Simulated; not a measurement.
Computed properties of ScPtN$_{2}$

ScPtN2:
Space group R-3m, hexagonal axes (No. 166); a = b = 3.1903 Å, c = 17.9590 Å, α = β = 90.00°, γ = 120.00°

| atom | site | symmetry | x | y | z |
|---|---|---|---|---|---|
| Sc | 3b | -3m | 0.0000 | 0.0000 | 0.5000 |
| Pt | 3a | -3m | 0.0000 | 0.0000 | 0.0000 |
| N | 6c | 3m | 0.0000 | 0.0000 | 0.1042 |
(The calculation used a cell of 4 atoms; values per cell refer to that cell.)

Space group R-3m (No. 166); conventional cell a = b = 3.1903 Å, c = 17.9590 Å, α = β = 90.00°, γ = 120.00°.

Method: PBEsol in a plane-wave PAW code. The cell and atoms are relaxed at this level. Other levels are named where they apply.

**Cell and energy**

| Quantity | Result |
|---|---|
| Volume per atom | 13.19 Å³ |
| Density | 8.44 g/cm³ |
| Formation energy from the elements (no fitted shifts) | -28 kJ/mol of atoms |

**Electronic structure**

| Property | Result |
|---|---|
| Electronic character | metallic (no gap) |
| Density of states at the Fermi level | 1.1 states/eV per atom (mean over ±0.08 eV) |

**Mechanics**

| Property | Result |
|---|---|
| Bulk modulus (Birch–Murnaghan fit) | 118 GPa |
| Pressure derivative B′ | 5.1 |

**Phonons**

| Property | Value |
|---|---|
| Highest zone-centre frequency | 801 cm⁻¹ |
| Zone-centre stability | no imaginary mode at Γ |

The start of the workflow was typed in or built on a structure type; neither database checked (COD, Materials Project) lists it. Whether it is the stable phase at ambient conditions was not checked. Symmetry was held in the PBEsol relaxation. The run is not spin-polarised. With an odd number of electrons in the cell and no spin polarisation, the count alone makes it a metal. As this level gives no gap, phonon frequencies hold no LO–TO term and depend on the k-mesh and smearing (Fermi–Dirac, 0.1 eV here). The references are the lowest solids computed at this level, not always the standard phases (solids in place of the gases). Spin–orbit coupling is left out wherever it is not named.

Potentials: the earlier of the program's two PAW sets. The files were generated under PBE; for other functionals the program regenerates the frozen cores, and for LDA and PBEsol the local potential too.
